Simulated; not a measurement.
SnSe2:
```xyz
3
Lattice="3.8723 0.0000 0.0000 -1.9361 3.3535 0.0000 0.0000 0.0000 7.0128" Properties=species:S:1:pos:R:3 pbc="T T T"
Sn     0.0000     0.0000     0.0000
Se     0.0000     2.2356     1.5944
Se     1.9361     1.1178     5.4185
```

Relaxed with PBE (plane waves, PAW). Indices refer to the conventional cell of P-3m1, a = b = 3.8723 Å, c = 7.0128 Å, α = β = 90.00°, γ = 120.00°.

Task: Simulate the powder diffraction pattern (Ag Kα, λ = 0.560885 Å; lines above 1 %) up to 2θ = 30°.

Result: Simulated powder pattern, Ag Kα, λ = 0.560885 Å (kinematic, ideal powder, no thermal factors, no anomalous dispersion; the 30 strongest lines at most, above 1 %, up to 2θ = 30°):

```json
[
 {"2θ (°)": "4.58", "d (Å)": "7.013", "I/Imax (%)": "77", "hkl": "(0001)"},
 {"2θ (°)": "9.59", "d (Å)": "3.353", "I/Imax (%)": "3.2", "hkl": "(1 0 -1 0)"},
 {"2θ (°)": "10.64", "d (Å)": "3.025", "I/Imax (%)": "100", "hkl": "(0 1 -1 1)+(1 0 -1 1)"},
 {"2θ (°)": "13.29", "d (Å)": "2.424", "I/Imax (%)": "74", "hkl": "(0 1 -1 2)+(1 0 -1 2)"},
 {"2θ (°)": "16.66", "d (Å)": "1.936", "I/Imax (%)": "39", "hkl": "(1 1 -2 0)"},
 {"2θ (°)": "16.82", "d (Å)": "1.918", "I/Imax (%)": "38", "hkl": "(1 0 -1 3)+(0 1 -1 3)"},
 {"2θ (°)": "17.28", "d (Å)": "1.866", "I/Imax (%)": "18", "hkl": "(1 1 -2 1)"},
 {"2θ (°)": "18.41", "d (Å)": "1.753", "I/Imax (%)": "8.1", "hkl": "(0004)"},
 {"2θ (°)": "19.80", "d (Å)": "1.631", "I/Imax (%)": "19", "hkl": "(2 0 -2 1)+(0 2 -2 1)"},
 {"2θ (°)": "20.80", "d (Å)": "1.554", "I/Imax (%)": "4.4", "hkl": "(1 0 -1 4)+(0 1 -1 4)"},
 {"2θ (°)": "21.37", "d (Å)": "1.513", "I/Imax (%)": "19", "hkl": "(2 0 -2 2)+(0 2 -2 2)"},
 {"2θ (°)": "21.68", "d (Å)": "1.491", "I/Imax (%)": "1.3", "hkl": "(1 1 -2 3)"},
 {"2θ (°)": "23.07", "d (Å)": "1.403", "I/Imax (%)": "3.2", "hkl": "(0005)"},
 {"2θ (°)": "23.76", "d (Å)": "1.362", "I/Imax (%)": "14", "hkl": "(0 2 -2 3)+(2 0 -2 3)"},
 {"2θ (°)": "24.92", "d (Å)": "1.300", "I/Imax (%)": "20", "hkl": "(1 1 -2 4)"},
 {"2θ (°)": "25.03", "d (Å)": "1.294", "I/Imax (%)": "4.6", "hkl": "(0 1 -1 5)+(1 0 -1 5)"},
 {"2θ (°)": "25.99", "d (Å)": "1.247", "I/Imax (%)": "16", "hkl": "(1 2 -3 1)+(2 1 -3 1)"},
 {"2θ (°)": "26.76", "d (Å)": "1.212", "I/Imax (%)": "2.0", "hkl": "(0 2 -2 4)+(2 0 -2 4)"},
 {"2θ (°)": "27.22", "d (Å)": "1.192", "I/Imax (%)": "18", "hkl": "(1 2 -3 2)+(2 1 -3 2)"},
 {"2θ (°)": "28.59", "d (Å)": "1.136", "I/Imax (%)": "9.7", "hkl": "(1 1 -2 5)"},
 {"2θ (°)": "29.06", "d (Å)": "1.118", "I/Imax (%)": "7.2", "hkl": "(3 0 -3 0)"},
 {"2θ (°)": "29.16", "d (Å)": "1.114", "I/Imax (%)": "14", "hkl": "(2 1 -3 3)+(1 2 -3 3)"},
 {"2θ (°)": "29.44", "d (Å)": "1.104", "I/Imax (%)": "11", "hkl": "(0 1 -1 6)+(3 0 -3 1)"}
]
```

The PBE relaxation kept the symmetry of its start. The volume lies over 15 % above that of the usual cell of this phase: another minimum, or an error of the functional. A crystal of weakly bound layers computed without a dispersion correction: the cell and the soft elastic constants depend strongly on that. Spin–orbit coupling is left out wherever it is not named.

Potentials: the later of the program's two PAW sets.
